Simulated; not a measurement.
GdCu:
```xyz
2
Lattice="3.4884 0.0000 0.0000 0.0000 3.4884 0.0000 0.0000 0.0000 3.4884" Properties=species:S:1:pos:R:3 pbc="T T T"
Gd     1.7442     1.7442     1.7442
Cu     0.0000     0.0000     0.0000
```
Starting moments (μB, in the order of the atoms Gd Cu): 7.3 0.0.

Relaxed with r²SCAN.

Task: Map the spin density (μB/Å³) on the plane through (0.500, 0.500, 0.500) spanned by u = [1, 0, 0] and v = [0, 1, 1] in lattice vectors, from r²SCAN (plane waves, PAW).

Result: x is the fraction of u, y of v (the angle between them is 90°; rows are the nearest grid lines); atoms in the plane: Gd at (0.00, 0.00), Cu at (0.50, 0.50).
```
|@%=.          .=%@|
|%*-.          .-*%|
|=-.            .-=|
|..              ..|
|                  |
|                  |
|                  |
|                  |
|                  |
|                  |
|                  |
|                  |
|                  |
|                  |
|                  |
|                  |
|                  |
|                  |
|                  |
|                  |
|..              ..|
|=-.            .-=|
|%*-.          .-*%|
|@%=.          .=%@|
```
Scale: ten equal steps from -0.022 (start of ' ') to 15.6 (end of '@'), in the order ' .:-=+*#%@'; x runs from 0.000 to 1.00, y from 0.000 (bottom) to 1.00 (top).

The density is the valence pseudo-density with augmentation charge, so the spin density within about 1 Å of a nucleus is not the all-electron one. Here that covers every mark above the lowest step: the map shows that the spin sits on Gd, but not the true shape or height of its peak. A real 4f density vanishes at the nucleus, where this one is largest.

Space group Pm-3m (CsCl type). The workflow started from an entry of the Crystallography Open Database (COD). Its standing as an ambient phase is unchecked. Symmetry was held in the r²SCAN relaxation; whether a distortion lowers the energy is not shown. The final state is ferromagnetic, the only order run, not a proven ground state. The 4f shell is in the valence, and the state reached may lie above the lowest one. Other orbital occupations within this spin state were not tried. No Hubbard U is applied. Scalar-relativistic: spin–orbit coupling is off unless named, which matters more the heavier the elements.

Potentials: the later of the program's two PAW sets.
